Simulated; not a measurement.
Here is the system:

V₂CdO₆:
```
V2CdO6
1.0
    5.18033     1.79284     0.00000
   -5.18033     1.79284     0.00000
   -1.32434     0.00000     6.99752
V Cd O
2 1 6
Direct
  0.24943   0.75057   0.17759
  0.75057   0.24943   0.82241
  0.00000   0.00000   0.50000
  0.11551   0.88449   0.26065
  0.88449   0.11551   0.73935
  0.23768   0.76232   0.89631
  0.76232   0.23768   0.10369
  0.37741   0.62259   0.35865
  0.62259   0.37741   0.64135
```

This is the HSE06-relaxed structure. Tensor components refer to the Cartesian frame of this cell.

Task: All from plane-wave PAW HSE06, unless another level is named. Give the band gap.

Result: 4.29 eV (smallest direct gap 4.30 eV).

Task: What about the valence-band maximum?

Result: on the A–Γ line, 33 % of the way from A (k = 0.000, 0.000, 0.333 in fractions of the reciprocal vectors).

Space group C2/m. The first step of the workflow began from a Materials Project structure, measured or hypothetical; the Crystallography Open Database files this formula in space group No. 12, but the cells were not matched. Whether it is the stable phase at ambient conditions was not checked. The cell was relaxed with HSE06 under the symmetry of its start; whether a distortion lowers the energy is not shown. No spin polarisation was allowed. The hybrid was solved on a coarse mesh, the path and, where they were found, the r²SCAN edge points; its band edges are the extreme levels among these. Spin–orbit coupling is left out wherever it is not named.

Potentials: the later of the program's two PAW sets.
